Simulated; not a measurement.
According to the unnamed program at the PBE+D3(BJ) level (PAW), Hg in the bcc (W type) structure (Im-3m) relaxes to a = 3.696 Å. Hg has 8 nearest neighbours from 3.20 Å (cubic).

Electronic character: metallic (no gap).

The workflow started from a Materials Project entry (that database holds measured and hypothetical structures alike); the Crystallography Open Database copy checked does not list it. It is not the usual solid phase (space group No. 166). The cell was relaxed with PBE+D3(BJ) under the symmetry of its start; whether a distortion lowers the energy is not shown. The substance is a gas or liquid at ambient conditions. The pairwise dispersion correction was not fitted to metals. Spin–orbit coupling is left out wherever it is not named.

Potentials: the later of the program's two PAW sets.
